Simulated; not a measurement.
Data:

ZrAu$_{2}$:
```
ZrAu2
1.0
   -1.79770     1.79770     4.42515
    1.79770    -1.79770     4.42515
    1.79770     1.79770    -4.42515
Zr Au
1 2
Direct
  0.00000   0.00000   0.00000
  0.66797   0.66797   0.00000
  0.33203   0.33203   0.00000
```

This is the PBE-relaxed structure.

Q: All from the unnamed program at the PBE level (PAW), unless another level is named. Estimate the formation energy from the elements (no fitted shifts).

A: -0.61 eV/atom.

Q: Give the density of states at the Fermi level.

A: 0.64 states/eV per atom (mean over ±0.08 eV).

Space group I4/mmm (MoSi2 or CaC2 type). The workflow started from a Materials Project entry (that database holds measured and hypothetical structures alike); the Crystallography Open Database copy checked does not list it. With Zr and Au taken as one species the cell has the higher symmetry I4/mmm, so it may be an ordered model of a mixed-site phase. Its standing as an ambient phase is unchecked. The PBE relaxation kept the symmetry of its start; whether a distortion lowers the energy is not shown. The run is not spin-polarised. The references are the lowest solids computed at this level, not always the standard phases. Scalar-relativistic: spin–orbit coupling is off unless named, which matters more the heavier the elements.

Potentials: the later of the program's two PAW sets.
